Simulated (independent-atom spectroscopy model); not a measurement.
**Ion backscattering of NaSbP₂S₆**

Material: NaSbP₂S₆, density 2.702 g/cm³ (from a DFT-relaxed cell). Simulated ion backscattering from a thin film (Rutherford cross sections with L'Ecuyer screening, mean atomic weights, no energy loss or resonances); ideal resolution, and atoms about as light as the ion give no peak.

Input settings:

```yaml
task: "rbs"
elements: ["Na", "Sb", "P", "S"]
counts: [1, 1, 2, 6]
density: 2.702   # g/cm^3
ion: "He"
ion_energy: 2.0   # MeV
scattering_angle: 165   # deg
```

Conditions: 2 MeV ⁴He ions, scattering angle 165°.

```csv
energy (keV),assignment,relative intensity,kinematic factor,cross section (b/sr)
1001,Na,4.4,0.5007,0.153
1200,P,16.9,0.5999,0.292
1221,S,57.8,0.6105,0.332
1757,Sb,100.0,0.8787,3.45
```
